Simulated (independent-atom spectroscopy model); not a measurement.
## X-ray reflectivity of SrTiO₃ / CuO / Hf / MgO

Model calculation of the specular X-ray reflectivity by Parratt recursion with Névot-Croce roughness and Henke factors; no beam divergence or background; θ is the grazing angle of incidence, not 2θ. Photon energy 8047.8 eV; layers from the top.

```csv
layer,density (g/cm³),thickness (nm),roughness of its top (nm)
SrTiO₃,4.63,9.11,0.28
CuO,5.41,2.41,0.14
Hf,11.48,19.4,0.18
MgO,3.58,substrate,0.89
```

(θ (°), log₁₀ R): (0.080, -0.01), (0.110, -0.02), (0.140, -0.02), (0.170, -0.03), (0.200, -0.03), (0.230, -0.04), (0.260, -0.06), (0.290, -0.08), (0.320, -0.12), (0.350, -0.21), (0.380, -0.42), (0.410, -0.52), (0.440, -0.60), (0.470, -1.10), (0.500, -1.13), (0.530, -1.07), (0.560, -1.46), (0.590, -2.54), (0.620, -2.51), (0.650, -2.49), (0.680, -2.87), (0.710, -2.34), (0.740, -2.14), (0.770, -2.33), (0.800, -2.71), (0.830, -2.53), (0.860, -2.31), (0.890, -2.38), (0.920, -2.77), (0.950, -3.75), (0.980, -3.96), (1.010, -3.69), (1.040, -4.65), (1.070, -3.80), (1.100, -3.13), (1.130, -2.95), (1.160, -3.03), (1.190, -3.27), (1.220, -3.39), (1.250, -3.32)

The reflectivity stays below one half from 0.38° on. Away from its ends the grid shows 7 minima deeper than 0.02 in log₁₀ R, and log₁₀ R is -3.3 at 1.25°.
